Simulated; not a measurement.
Computed with an electronic-structure code (plane waves, PAW, 600 eV cutoff): PBEsol, scalar-relativistic, no spin polarisation, 8×8×8 k-mesh, Gaussian smearing of 0.05 eV; PAW files: the program's generated set soft_2.

The calculation on XSb, where X is one element, gave:

| Item | Value |
| --- | --- |
| Space group | Fm-3m (No. 225) at a tolerance of 0.01 Å |
| Conventional cell | a = 6.698 Å, b = 6.698 Å, c = 6.698 Å, α = 90.00°, β = 90.00°, γ = 90.00° |
| Volume | 37.55 Å³/atom |
| Band gap | zero (metallic) |
| Density of states at the Fermi level | about 0.06 states/(eV·atom) (so small a value isn't resolved on this mesh) |
| f electrons (orthogonalised atomic orbitals) | X 0.39 |
| Formation energy from the elements (0 K, uncorrected) | -1.20 eV/atom |
| Bulk modulus (Birch–Murnaghan) | 52 GPa |
| Pressure derivative B0′ | 3.5 |

Sites: X on 4b, Sb on 4a.

Question: Which element is X?
A. Th
B. Pa
C. Fr
D. Ac

Answer: D. X is Ac, so the compound is AcSb.

The start was a prototype's sites filled with these elements, not a measured cell.

Scalar-relativistic only: spin–orbit splittings of the heavy atoms' levels are missing.

Wall time of the runs with 2 atoms in the input, where recorded: PBEsol fixed-volume relaxation (4 runs), 18 to 20 s each; PBEsol single point, 28 s. They ran on 4 threads (processor not recorded). This isn't a like-for-like benchmark. The program was a development build.
